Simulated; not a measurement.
TiBiO3:
```yaml
crystal:
  lattice:
    - [3.83314, 0.00000, 0.00000]
    - [0.00000, 3.83314, 0.00000]
    - [0.00000, 0.00000, 4.62936]
  atoms:
    - { symbol: Ti, position: [0.50000, 0.50000, 0.49078] }
    - { symbol: Bi, position: [0.00000, 0.00000, 0.06086] }
    - { symbol: O, position: [0.50000, 0.50000, 0.87521] }
    - { symbol: O, position: [0.50000, 0.00000, 0.33958] }
    - { symbol: O, position: [0.00000, 0.50000, 0.33958] }
```
The run is spin-polarised, in the one order tried: ferromagnetic.

This is the r²SCAN-relaxed structure.

All from DFT-r²SCAN with PAW potentials, unless another level is named. Give the Bader charges.

Ti +2.03, Bi +1.81, O -1.29 to -1.26 e.

Space group P4mm. The start of the workflow was typed in or built on a structure type; neither database checked (COD, Materials Project) lists it. Whether it is the stable phase at ambient conditions was not checked. The cell was relaxed with r²SCAN under the symmetry of its start; whether a distortion lowers the energy is not shown. The final state is ferromagnetic, the only order run, not a proven ground state. The cell computed holds one magnetic atom, so no antiferromagnetic order was within reach. Other orbital occupations within this spin state were not tried. No Hubbard U is applied. Scalar-relativistic: spin–orbit coupling is off unless named, which matters more the heavier the elements.

Potentials: the earlier of the program's two PAW sets. The files were generated under PBE; for other functionals the program regenerates the frozen cores, and for LDA and PBEsol the local potential too.
